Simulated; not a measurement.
# Stress against strain in As

```
CELL_PARAMETERS angstrom
1.87975 1.08527 3.48577
-1.87975 1.08527 3.48577
0.00000 -2.17055 3.48577
ATOMIC_POSITIONS crystal
As 0.22754 0.22754 0.22754
As 0.77246 0.77246 0.77246
```

Atom numbers follow the list: As1, As2.

The cell is a measured one (Crystallography Open Database entry 9009651); the temperature and pressure of the measurement aren't taken into account, and nothing was relaxed.

Theory: DFT, LDA, all-electron LAPW, scalar-relativistic.

Sampling and basis: a Γ-centred 13×13×13 k mesh, Fermi–Dirac smearing of 0.05 eV, basis error target 1 meV/atom, no spin polarisation.

The strain is applied along the Cartesian axes of the cell as listed (the other components stay zero). Fractional coordinates are held (clamped ions).

σ is the change of stress from the unstrained cell, whose pressure is -1.50 GPa (positive in compression); in σ tension is positive, so slopes are stress–strain coefficients at that pressure. In a metal the k mesh adds noise.

Only quantities that a quadratic follows smoothly over the whole series are listed; rougher ones are left out.

```tsv
εxx = εyy	σzz (GPa)	σxx (GPa)
-0.0200	-2.34	-4.29
0.0000	0.00	0.00
0.0100	0.88	1.96
0.0200	1.64	3.75
```

Fit the series and read off the stiffness at zero strain.

Least-squares fits y = p0 + p1 x + p2 x² to the rows give σzz (GPa): p1 = 99.3, p2 = -850; σxx (GPa): p1 = 201, p2 = -690. So C13 + C23 = 99 GPa and C11 + C12 = 201 GPa, for these axes.

One run, at εxx = εyy = -0.0100, is withheld. Predict its row.

The fits give -1.09, -2.07; the run gave -1.04, -2.11.

Cost: 5 timed runs behind this (inputs of 2 atoms) took 48 to 68 s of wall time each (median 67 s), on one thread of Arm Neoverse V1 or Intel Xeon 6975P-C (Granite Rapids). Launch command: `dft run input.yaml --threads 1 --pin off --max-ram 3072MiB --backend cpu --events-out ev --progress --plain --runs-dir out`. The hosts were shared with other jobs. The program was a development build.
